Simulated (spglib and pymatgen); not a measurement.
# TiRu structure problem

TiRu: cubic, a = 3.0696 Å, b = 3.0696 Å, c = 3.0696 Å, α = 90.00°, β = 90.00°, γ = 90.00°.

Compute d for (0 1 -1) and (1 -1 1) and their interplanar angle.

d(0 1 -1) = 2.171 Å, d(1 -1 1) = 1.772 Å, angle between normals 144.7°; both lie in the zone [0 -1 -1].

Compute d for (120) and (-1 1 2) and their interplanar angle.

d(120) = 1.373 Å, d(-1 1 2) = 1.253 Å, angle between normals 79.5°; both lie in the zone [4 -2 3].

Give the spacings of the planes (321) and (201) and the angle between them.

d(321) = 0.820 Å, d(201) = 1.373 Å, angle between normals 33.2°; both lie in the zone [2 -1 -4].

Structure: Materials Project mp-592, relaxed with DFT. Worked out with spglib and pymatgen to 0.01 Å.
